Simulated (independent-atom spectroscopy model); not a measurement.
## Electron backscattering and penetration of La₃GaCoS₇

Material: La₃GaCoS₇, density 4.779 g/cm³ (from a DFT-relaxed cell). Monte Carlo simulation with 6000 electron tracks, free-atom Dirac elastic cross sections and the Joy-Luo stopping power; no straggling, secondaries or channelling.

Input settings:

```yaml
task: "sem"
elements: ["La", "Ga", "Co", "S"]
counts: [3, 1, 1, 7]
density: 4.779   # g/cm^3
beam_energy: [2, 7, 25]   # keV
tilt: 0   # deg
```

Beam tilt 0° from the normal.

```csv
beam (keV),backscatter coefficient,mean exit energy / beam energy,depth holding 99 % of tracks (nm),median deposition depth (nm),radius holding 90 % of exits (nm)
2,0.32,0.70,57,17,27
7,0.32,0.70,360,110,190
25,0.35,0.72,2800,850,1500
```

Run: 1.6 s of CPU time on 1 thread of Intel(R) Xeon(R) Processor @ 2.60GHz (shared host), peak memory 0.87 GiB.
